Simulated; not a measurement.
Relaxed SiS$_{2}$ (SiS2 type, space group Ibam):

```yaml
crystal:
  lattice:
    - [-3.18296, 5.55665, 2.79625]
    - [3.18296, -5.55665, 2.79625]
    - [3.18296, 5.55665, -2.79625]
  atoms:
    - { symbol: S, position: [0.89628, 0.81848, 0.71476] }
    - { symbol: S, position: [0.39628, 0.68152, 0.07780] }
    - { symbol: S, position: [0.60372, 0.31848, 0.92220] }
    - { symbol: S, position: [0.10372, 0.18152, 0.28524] }
    - { symbol: Si, position: [0.75000, 0.75000, 0.00000] }
    - { symbol: Si, position: [0.25000, 0.25000, 0.00000] }
```

In this cell atom 1 (S, nearest neighbour Si at 2.149 Å; its periodic images, 5.6 Å or more away, move with it) is moved by s along Cartesian z, unit vector (0.000, 0.000, 1.000); all other atoms and the cell stay fixed.

These are PBE (plane waves to 420 eV, PAW, scalar-relativistic) values and carry that method's errors. k mesh 6×6×6 (Γ-centred), Fermi-Dirac smearing 0.05 eV. E stands for the smeared free energy. SiS2 was relaxed with its symmetry unable to fall. This is the known chain structure of SiS2, but its relaxed volume is far too large, since PBE without a dispersion correction hardly binds the chains to each other. ΔE is measured from the undisplaced structure.

```
s (Å)   ΔE (meV/cell)
------  -------------
-0.210          244.2
-0.168          156.3
-0.126       withheld
-0.084           39.1
-0.042            9.8
0.000             0.0
0.042             9.8
0.084            39.1
0.126        withheld
0.168           156.3
0.210           244.2
```

Task: Fit an even polynomial form (powers 2, 4) to the given rows and predict ΔE at s = 0.126.

Result: Least squares on the 9 given rows: ΔE = (5540)·s² + (-60.48)·s⁴, in meV/cell with s in Å; root-mean-square residual 0.02 meV/cell. At 0.126 the fit gives 87.9 meV/cell; the calculation gives 87.9 meV/cell, the same to the digits shown. The quadratic term alone would give 88.0 meV/cell.

(For displaced atoms, the force is minus the slope of the energy, and its curvature is a force constant, which sets phonon frequencies.)
